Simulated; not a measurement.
Here is the system:

CdO (rock salt)

```cif
data_Cd4O4
_chemical_formula_sum 'O4 Cd4'
_space_group_name_H-M_alt 'Fm-3m'
_space_group_IT_number 225
_space_group_name_Hall '-F 4 2 3'
_cell_length_a 4.70613
_cell_length_b 4.70613
_cell_length_c 4.70613
_cell_angle_alpha 90.000
_cell_angle_beta 90.000
_cell_angle_gamma 90.000
loop_
_atom_site_label
_atom_site_type_symbol
_atom_site_symmetry_multiplicity
_atom_site_Wyckoff_symbol
_atom_site_fract_x
_atom_site_fract_y
_atom_site_fract_z
_atom_site_occupancy
O1 O 4 a 0.00000 0.00000 0.00000 1
Cd1 Cd 4 b 0.50000 0.50000 0.50000 1
```
(The calculation used a cell of 2 atoms; values per cell refer to that cell.)

Equation-of-state scan: isotropic scaling of the cell above, V₀ being its volume. Symmetry pins the atoms to their sites.

Method: r2SCAN (plane waves to 500 eV, PAW, scalar-relativistic). k mesh 12×12×12 (Γ-centred), Fermi-Dirac smearing 0.05 eV. Energies are smeared free energies. Compression counts positive. CdO was relaxed with its symmetry unable to fall. The zero of ΔE is the relaxed starting cell.

The scan covers V/V₀ from 0.840 to 1.160 in 11 points.

Task: What is ΔE at V/V₀ = 0.840?

Result: 214.9 meV/atom.

Task: What is ΔE at V/V₀ = 1.160?

Result: 116.5 meV/atom.

Task: What pressure does the cell carry at V/V₀ = 0.840?

Result: 39.0 GPa.

(A scan under strain: stresses follow from slopes of the energy per volume, elastic moduli from its curvatures.)
